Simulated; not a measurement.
The relaxed structure here is a generated cell of CoGe2: the first start was made by placing the elements on the sites of a structure type, and the end was not matched to a known phase here, so it may be hypothetical.

A relaxed structure of CoGe₂. All values below come from r2SCAN (plane waves to 500 eV, PAW, scalar-relativistic).

```
CELL_PARAMETERS angstrom
      5.01067     0.00000     0.00000
      0.00000     5.01067     0.00000
      0.00000     0.00000     5.01067
ATOMIC_POSITIONS crystal
  Ge 0.75000 0.75000 0.75000
  Ge 0.75000 0.25000 0.25000
  Ge 0.25000 0.75000 0.25000
  Ge 0.25000 0.25000 0.75000
  Co 0.00000 0.00000 0.00000
  Co 0.50000 0.50000 0.50000
```

### Question
Determine the symmetry and give the standard cell with its independent sites.

### Answer
Space group Pn-3m, origin choice 1 (No. 224); a = 5.011 Å, b = 5.011 Å, c = 5.011 Å, α = 90.00°, β = 90.00°, γ = 90.00°

```json
[
 {"atom": "Ge", "site": "4c", "symmetry": ".-3m", "x": "0.7500", "y": "0.7500", "z": "0.7500"},
 {"atom": "Co", "site": "2a", "symmetry": "-43m", "x": "0.0000", "y": "0.0000", "z": "0.0000"}
]
```

This is the AFLOW prototype A2B_cP6_224_b_a (C3, as in Cu2O).

### Question
Give the shortest distances between elements (the closest pairs, up to four, under 3.6 Å).

### Answer
Co–Ge 2.17 Å; Ge–Ge 3.54 Å.

The volume per atom is 20.97 Å³ and the band gap comes out as no gap (metallic). The density of states at the Fermi level is about 0.92 states/eV/atom (0.05 eV Fermi–Dirac broadening, 9×9×9 k-mesh) and the magnetic moment comes out as zero (the starting moments vanished).

No spin polarisation in the result: the starting moments vanished. A magnetic state may lie lower.

The run could not lose the symmetry of its start: the end is stationary, and may be a saddle point rather than a minimum.

All atoms sit on sites fixed by symmetry, so only the cell could relax.
